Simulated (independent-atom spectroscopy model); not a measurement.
**Ion backscattering of TbFe₆Co₅W**

Material: TbFe₆Co₅W, density 10.073 g/cm³ (from a DFT-relaxed cell). Simulated ion backscattering from a thin film (Rutherford cross sections with L'Ecuyer screening, mean atomic weights, no energy loss or resonances); ideal resolution, and atoms about as light as the ion give no peak.

Conditions: 1.5 MeV ⁴He ions, scattering angle 120°.

```csv
energy (keV),assignment,relative intensity,kinematic factor,cross section (b/sr)
1209,Fe,74.8,0.8062,2.74
1223,Co,67.3,0.8154,2.95
1391,Tb,77.4,0.9272,17.0
1405,W,100.0,0.9368,22.0
```

Question: How do the shares of the listed intensity compare with the atomic fractions?

Answer: W: 31.3 % of the intensity, 7.7 % of the atoms; Tb: 24.2 % of the intensity, 7.7 % of the atoms; Fe: 23.4 % of the intensity, 46.2 % of the atoms; Co: 21.1 % of the intensity, 38.5 % of the atoms. The Rutherford cross section grows roughly as Z².
